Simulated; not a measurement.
InP:
```
InP
1.0
    4.15222     0.00000     0.00000
   -2.07611     3.59592     0.00000
    0.00000     0.00000    13.59588
In P
4 4
Cartesian
  2.07611   1.19864  13.59582
  0.00000   0.00000   3.40056
  0.00000   2.39728   6.79788
  0.00000   0.00000  10.19850
  2.07611   1.19864   2.55212
  0.00000   0.00000   5.94378
  0.00000   2.39728   9.35006
  0.00000   0.00000  12.74172
```

This is the PBEsol-relaxed structure.

All from PBEsol in a plane-wave PAW code, unless another level is named. Estimate the Born charges (a third of the trace).

In +2.47 to +2.48, P -2.48 to -2.47 e.

And the electronic dielectric constant ε∞ (DFPT)?

11.2 (xx = yy), 11.2 (zz).

Predict the largest static χ(2) component.

260 pm/V.

Space group P6_3mc. The start of the workflow was typed in or built on a structure type; the Crystallography Open Database copy checked does not list it. It is not the phase usual at ambient conditions (space group No. 216). Symmetry was held in the PBEsol relaxation; whether a distortion lowers the energy is not shown. Spin–orbit coupling is left out wherever it is not named.

Potentials: the later of the program's two PAW sets.
